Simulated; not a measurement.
The relaxed structure here is a generated cell of Mg: the first start was made by placing the elements on the sites of a structure type, and the end was not matched to a known phase here, so it may be hypothetical. Known forms of Mg include space group No. 194.

A relaxed structure of Mg. Method: r2SCAN (plane waves to 500 eV, PAW, scalar-relativistic).

```xyz
8
Lattice="5.6941 0.0000 0.0000 0.0000 5.6941 0.0000 0.0000 0.0000 5.6941" Properties=species:S:1:pos:R:3 pbc="T T T"
Mg     1.4235     0.0000     2.8471
Mg     4.2706     0.0000     2.8471
Mg     0.0000     2.8471     1.4235
Mg     0.0000     2.8471     4.2706
Mg     2.8471     1.4235     0.0000
Mg     2.8471     4.2706     0.0000
Mg     0.0000     0.0000     0.0000
Mg     2.8471     2.8471     2.8471
```

Find the space group and the Wyckoff positions (tolerance 0.01 Å).

Space group Pm-3n (No. 223); a = b = c = 5.6941 Å, α = β = γ = 90.00°

```tsv
atom	site	symmetry	x	y	z
Mg	6c	-4m.2	0.0000	0.5000	0.2500
Mg	2a	m-3.	0.0000	0.0000	0.0000
```

Give the shortest distances between elements (the closest pairs, up to four, under 3.6 Å).

Mg–Mg 2.85 Å.

```json
{
 "volume_per_atom": "23.08 Å³",
 "band_gap": "zero (metallic)",
 "Density of states at the Fermi level": "about 0.34 states/eV/atom (0.05 eV Fermi–Dirac broadening, 8×8×8 k-mesh)"
}
```

No spin polarisation in the result.

The run could not lose the symmetry of its start, so the end can be a saddle point.

All atoms sit on sites fixed by symmetry, so only the cell could relax.
